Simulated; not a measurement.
A run. Input:

Input:
```yaml
crystal:
  lattice:
    - [3.88043, 0.0, 0.0]
    - [0.0, 3.88043, 0.0]
    - [0.0, 0.0, 5.48775]
  atoms:
    - { symbol: Si, position: [0.5, 0.0, 0.752585] }
    - { symbol: Si, position: [0.0, 0.0, 0.0] }
    - { symbol: Si, position: [0.0, 0.5, 0.247415] }
    - { symbol: Ge, position: [0.5, 0.5, 0.5] }
kpoints:
  mp_grid: { grid: [6, 6, 5] }
basis: { xc_grid: 2 }
hamiltonian:
  xc: pbesol
  pseudopotentials: { kind: paw }
scf:
  occupations: { method: gaussian, width: 0.05 }
relax:
  f_tol: 0.02
  max_steps: 150
  cell: {}
output: { eigenvalues: true }
```

Output (shortened):

```
Pseudopotential: Si, paw, valence charge 4
Pseudopotential: Ge, paw, valence charge 14
Functional definition: PBEsol
Crystal: 4 atoms, lattice volume = 82.633 Å³
Basis set: ecut = 420 eV, 1659 PW (Γ), exchange–correlation on 54×54×80 points (8 copies of the dense FFT grid, shifted against one another)
Bands: 17, of which v1, the nominal top of the filled ones, is band 13 counted from 1 (12 counted from 0)
Symmetry: 8 space group operations
Space group: P-4m2 (ITA 115), of the structure as read, at distance tolerance 4.4e-5 Å
k-points: 30 of 180 (time reversal used)
SCF iter   1: F=—  HF=-6117.917496 eV  |F-HF|=—  |Δ(HF+E_count)|=         —  Δρ=2.73e-3  dr2=7.89e-3  ethr=1.77e-3  ⟨swp⟩=6.4  Hψ=2925  notcnv=0
preconditioner: auto → none
SCF iter   2: F=—  HF=-6117.915358 eV  |F-HF|=—  |Δ(HF+E_count)|=   2.14e-3  Δρ=1.19e-3  dr2=1.32e-3  ethr=3.03e-5  ⟨swp⟩=2.2  Hψ=906  notcnv=0
SCF iter   3: F=—  HF=-6117.915309 eV  |F-HF|=—  |Δ(HF+E_count)|=   4.89e-5  Δρ=4.91e-4  dr2=5.49e-4  ethr=5.07e-6  ⟨swp⟩=2.0  Hψ=900  notcnv=0
SCF iter   4: F=—  HF=-6117.915167 eV  |F-HF|=—  |Δ(HF+E_count)|=   1.41e-4  Δρ=1.42e-4  dr2=9.99e-6  ethr=2.11e-6  ⟨swp⟩=2.1  Hψ=681  notcnv=0
SCF iter   5: F=—  HF=-6117.915144 eV  |F-HF|=—  |Δ(HF+E_count)|=   2.38e-5  Δρ=4.49e-5  dr2=9.79e-7  ethr=3.84e-8  ⟨swp⟩=2.1  Hψ=867  notcnv=0
SCF iter   6: F=—  HF=-6117.915143 eV  |F-HF|=—  |Δ(HF+E_count)|=   9.42e-7  Δρ=1.74e-5  dr2=1.64e-7  ethr=3.77e-9  ⟨swp⟩=2.1  Hψ=888  notcnv=0
SCF iter   7: F=-6117.915143 eV  HF=-6117.915143 eV  |F-HF|=1.72e-8  |Δ(HF+E_count)|=   3.92e-8  Δρ=4.16e-6  dr2=1.69e-8  ethr=3.85e-10  ⟨swp⟩=4.9  Hψ=2233  notcnv=0
SCF 1 converged in 7 iterations: F = -6117.915143 eV  dr2 = 1.69e-8
relax step   1: F+E_penalty+E_count = -6117.91514259 eV  Δ(F+E_penalty+E_count) = +0.000e0 eV  max|allowed force component| = 2.326e-1 eV/Å  Δτ_max = 0.0000 Å  P = -0.101 GPa  Ω = 82.633 Å³  (7 SCF iters, dr2 threshold 1.00e-7 eV, accepted)
Crystal: 4 atoms, lattice volume = 82.573 Å³
Basis set: ecut = 420 eV, 1643 PW (Γ), exchange–correlation on 54×54×80 points (8 copies of the dense FFT grid, shifted against one another)
iter 1 solved again at ethr=1.47e-6 eV; its pass at ethr=3.10e-3 eV (dr2=3.82e-4 eV) is discarded
SCF iter   1: F=—  HF=-6117.918748 eV  |F-HF|=—  |Δ(HF+E_count)|=         —  Δρ=8.07e-4  dr2=4.25e-4  ethr=1.47e-6  ⟨swp⟩=2.3  Hψ=3315  notcnv=0
preconditioner: auto → none
SCF iter   2: F=—  HF=-6117.918702 eV  |F-HF|=—  |Δ(HF+E_count)|=   4.57e-5  Δρ=3.43e-4  dr2=9.33e-5  ethr=1.47e-6  ⟨swp⟩=2.0  Hψ=664  notcnv=0
SCF iter   3: F=—  HF=-6117.918674 eV  |F-HF|=—  |Δ(HF+E_count)|=   2.84e-5  Δρ=1.82e-4  dr2=3.16e-5  ethr=3.59e-7  ⟨swp⟩=2.3  Hψ=773  notcnv=0
SCF iter   4: F=-6117.918668 eV  HF=-6117.918668 eV  |F-HF|=9.47e-8  |Δ(HF+E_count)|=   5.50e-6  Δρ=1.70e-5  dr2=1.79e-7  ethr=1.54e-9  ⟨swp⟩=4.9  Hψ=2773  notcnv=0
SCF 2 converged in 4 iterations: F = -6117.918668 eV  dr2 = 1.79e-7
relax step   2: F+E_penalty+E_count = -6117.91866810 eV  Δ(F+E_penalty+E_count) = -3.526e-3 eV  max|allowed force component| = 4.577e-3 eV/Å  Δτ_max = 0.0146 Å  P = -0.042 GPa  Ω = 82.573 Å³  energy of the carried Pulay correction = +1.003e-5 eV  (4 SCF …
Crystal: 4 atoms, lattice volume = 82.544 Å³
iter 1 solved again at ethr=1.15e-8 eV; its pass at ethr=3.10e-3 eV (dr2=3.00e-6 eV) is discarded
SCF iter   1: F=—  HF=-6117.918724 eV  |F-HF|=—  |Δ(HF+E_count)|=         —  Δρ=7.25e-5  dr2=2.86e-6  ethr=1.15e-8  ⟨swp⟩=2.3  Hψ=3220  notcnv=0
preconditioner: auto → none
SCF iter   2: F=—  HF=-6117.918702 eV  |F-HF|=—  |Δ(HF+E_count)|=   2.23e-5  Δρ=3.50e-5  dr2=5.98e-7  ethr=1.10e-8  ⟨swp⟩=1.0  Hψ=510  notcnv=0
SCF iter   3: F=—  HF=-6117.918702 eV  |F-HF|=—  |Δ(HF+E_count)|=   7.97e-8  Δρ=7.28e-6  dr2=4.32e-8  ethr=2.30e-9  ⟨swp⟩=2.1  Hψ=690  notcnv=0
SCF iter   4: F=-6117.918702 eV  HF=-6117.918702 eV  |F-HF|=1.49e-9  |Δ(HF+E_count)|=   2.97e-8  Δρ=1.44e-6  dr2=2.54e-9  ethr=6.03e-11  ⟨swp⟩=4.5  Hψ=1850  notcnv=0
SCF 3 converged in 4 iterations: F = -6117.918702 eV  dr2 = 2.54e-9
relax step   3: F+E_penalty+E_count = -6117.91870213 eV  Δ(F+E_penalty+E_count) = -3.403e-5 eV  max|allowed force component| = 2.158e-3 eV/Å  Δτ_max = 0.0002 Å  P = -0.009 GPa  Ω = 82.544 Å³  energy of the carried Pulay correction = +1.500e-5 eV  (4 SCF …
Crystal: 4 atoms, lattice volume = 82.544 Å³
iter 1 solved again at ethr=1.58e-7 eV; its pass at ethr=3.10e-3 eV (dr2=4.10e-5 eV) is discarded
SCF iter   1: F=—  HF=-6117.918713 eV  |F-HF|=—  |Δ(HF+E_count)|=         —  Δρ=2.80e-6  dr2=2.79e-9  ethr=1.58e-7  ⟨swp⟩=3.1  Hψ=4246  notcnv=0
preconditioner: auto → none
SCF iter   2: F=—  HF=-6117.918689 eV  |F-HF|=—  |Δ(HF+E_count)|=   2.39e-5  Δρ=1.40e-6  dr2=7.04e-10  ethr=1.07e-11  ⟨swp⟩=3.1  Hψ=1240  notcnv=0
SCF iter   3: F=—  HF=-6117.918689 eV  |F-HF|=—  |Δ(HF+E_count)|=  2.66e-10  Δρ=7.57e-7  dr2=1.08e-10  ethr=2.71e-12  ⟨swp⟩=2.0  Hψ=892  notcnv=0
SCF iter   4: F=-6117.918689 eV  HF=-6117.918689 eV  |F-HF|=2.18e-11  |Δ(HF+E_count)|=  3.07e-10  Δρ=2.02e-7  dr2=9.20e-12  ethr=1.00e-12  ⟨swp⟩=5.2  Hψ=2058  notcnv=0
SCF 4 converged in 4 iterations: F = -6117.918689 eV  dr2 = 9.20e-12
relax step   4: F+E_penalty+E_count = -6117.91868893 eV  Δ(F+E_penalty+E_count) = +1.320e-5 eV  max|allowed force component| = 2.165e-3 eV/Å  Δτ_max = 0.0000 Å  P = -0.010 GPa  Ω = 82.544 Å³  stress off target by 2.93e-2 GPa  SCF on the basis re-selected at …
basis re-selected at this cell: Δ(F+E_penalty+E_count) = +1.320e-5 eV, ΔP =  0.000 GPa vs the last step
the relaxation is at rest under the 8 symmetry operations that the run kept from its start: a minimum is not shown …
SCF converged after 4 iterations
Stability not checked: this state was not tested for a lower state beside it, because too few of the mixer's solves of this state at the end of the SCF gave a …
Free energy (F): -6117.918689 eV
Harris-Foulkes:  -6117.918689 eV  (|F-HF|=2.18e-11)
Internal energy: -6117.918688 eV  (E = F + TS)
E sigma→0 (E₀):  -6117.918689 eV
Entropy (-TS):   -0.000001 eV ( 0.000 meV/atom)
Fermi energy:    6.952240 eV
--- Per-component energies (eV) ---
  E_band       = -148.572283
  E_kinetic    = 232.451119
  E_local      = -2971.870229  (includes V_loc(G=0)·N_el)
  E_nonlocal   = 498.749353
  E_hartree    = 1309.594271
  E_xc         = -239.018050
  E_vxc        = -205.269166  (∫ρ·V_xc dr)
  E_paw        = -3476.466371  (= ΣΔE_a)
  E_vpaw       = -321.822276  (= ΣTr[D̂ρ^β])
  E_aug_tail   = 0.000305  (compensation charges beyond the density's cutoff)
  E_ewald      = -1472.371704
  E_core_change = 1.012618  (= ΣΔE_core)
  E_smearing   = -0.000001  (= −TS)
  E_closure    = 0.000000  (closes the sum)
  Σ components = -6117.918689   (vs F -6117.918689, Δ=0.00e0)
  [band-id]    e_kinetic+e_local+e_nonlocal+2·e_hartree+e_vxc+e_vpaw+e_augmentation_tail = -148.572353   (vs E_band -148.572283, Δ=-7.02e-5)
--- Forces (eV/Å), atoms counted from 1 ---
  atom   1  Si     0.00000000     0.00000000    -0.00216504
  atom   2  Si     0.00000000     0.00000000     0.00000000
  atom   3  Si     0.00000000     0.00000000     0.00216504
  atom   4  Ge     0.00000000     0.00000000     0.00000000
  max |Σ_I F_I| component: 6.94e-17 eV/Å
--- Stress (GPa, compression-positive) ---
        0.000186       0.000000       0.000000
        0.000000       0.000186       0.000000
        0.000000       0.000000      -0.029337
  P = ⅓ Tr σ = -0.0097 GPa (-0.097 kbar)
--- Band table (eV; the first three rows and the last of 30) ---
  k-point 0: bands = ["-17.4098", "-17.4011", "-17.4011", "-17.3806", "-17.3739", "-5.4080", "-1.4829", "-1.0583", "3.8569", "3.8569", "6.7839", "6.8212", "6.8212", "7.3356", "7.5248", "9.2868", "9.3324"]
  k-point 1: bands = ["-17.4098", "-17.4011", "-17.4011", "-17.3805", "-17.3739", "-5.2378", "-2.7023", "0.3701", "4.0182", "4.0182", "5.7187", "6.2198", "6.2198", "7.2482", "8.0174", "8.9898", "10.1431"]
  k-point 2: bands = ["-17.4098", "-17.4011", "-17.4011", "-17.3804", "-17.3739", "-4.7454", "-3.8256", "2.1046", "3.9772", "4.4865", "4.4865", "5.2892", "5.2892", "7.4922", "8.1527", "9.2098", "10.5147"]
  k-point 29: bands = ["-17.4051", "-17.4051", "-17.3928", "-17.3791", "-17.3752", "-1.7713", "-1.0048", "-0.9245", "-0.9245", "2.9450", "2.9591", "2.9591", "3.0339", "9.9940", "10.2764", "10.2764", "10.2904"]
--- Relaxed structure (3 steps of the walk, 3 accepted, 1 SCFs on fresh bases) ---
  F+E_penalty+E_count = -6117.91868893 eV   max|allowed force component| = 2.165e-3 eV/Å   (the final SCF, on the basis selected at the relaxed cell)
  cell:  # Å, volume = 82.5440 Å³
    - [3.883505136434396, 0.0, 0.0]
    - [0.0, 3.883505136434396, 0.0]
    - [0.0, 0.0, 5.473152889982429]
  atoms:
    - { symbol: Si, position: [0.5, 0.0, 0.7552137785909098] }
    - { symbol: Si, position: [0.0, 0.0, 0.0] }
    - { symbol: Si, position: [0.0, 0.5, 0.2447862214090903] }
    - { symbol: Ge, position: [0.5, 0.5, 0.5] }
```

Cost: roughly 18 core-seconds on shared cores.

The start of the workflow was typed in or built on a structure type; neither database checked (COD, Materials Project) lists it. Its standing as an ambient phase is unchecked. The PBEsol relaxation kept the symmetry of its start; its stability against distortions is not shown here. Scalar-relativistic: spin–orbit coupling is off unless named, which matters more the heavier the elements.

Potentials: the later of the program's two PAW sets.

The program is a plane-wave DFT code.
